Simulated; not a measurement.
How far is this Ru2Rh from the hull?

Computed with DFT PBE, scalar-relativistic, plane waves, PAW. Settings: cutoff 420 eV, Γ-centred meshes spaced at most about 0.3 Å⁻¹, and about 0.25 Å⁻¹ or finer for metals (2π included), Gaussian smearing. Spin is collinear.

The zero of energy is the elements' standard structures at the same level; no fitted shifts are applied.

Temperature and zero-point effects are left out. The magnetic state reached may not be the lowest.

The competitors are the elements and 4 reference phases of this chemical system (from databases or known types: Ru3Rh, RuRh, RuRh3, RuRh4), relaxed at the same level; other known phases may be missing.

The candidate was reached from: In2Pt type (Fm-3m).

```cif
data_structure
_symmetry_space_group_name_H-M 'P 1'
_symmetry_Int_Tables_number 1
_cell_length_a 4.1311
_cell_length_b 4.1311
_cell_length_c 4.1311
_cell_angle_alpha 60.000
_cell_angle_beta 60.000
_cell_angle_gamma 60.000
_cell_volume 49.85
loop_
_atom_site_label
_atom_site_type_symbol
_atom_site_fract_x
_atom_site_fract_y
_atom_site_fract_z
_atom_site_occupancy
Ru1 Ru 0.25000 0.25000 0.25000 1
Ru2 Ru 0.75000 0.75000 0.75000 1
Rh1 Rh 0.00000 0.00000 0.00000 1
```

**Question.** Where does it stand against these competitors?

**Answer.** Not stable. Its formation energy is 0.904 eV/atom. The lowest competing mixture at this composition is this:

| phase | space group | source | share of atoms | ΔE_f (eV/atom) |
| --- | --- | --- | --- | --- |
| Ru | - | element | 0.6667 | 0.000 |
| Rh | - | element | 0.3333 | -0.0007 |

The lowest database cell of Rh (-0.0007) lies slightly below the reference, hence the non-zero entry.

The mixture lies at 0.000 eV/atom, and the candidate lies 0.90 eV/atom above it. The candidate matches no cell in the subsets of the Crystallography Open Database and the Materials Project at hand. The margin is far too high for a likely synthesis. It has the fluorite type. It carries parallel moments up to 0.3 μB.
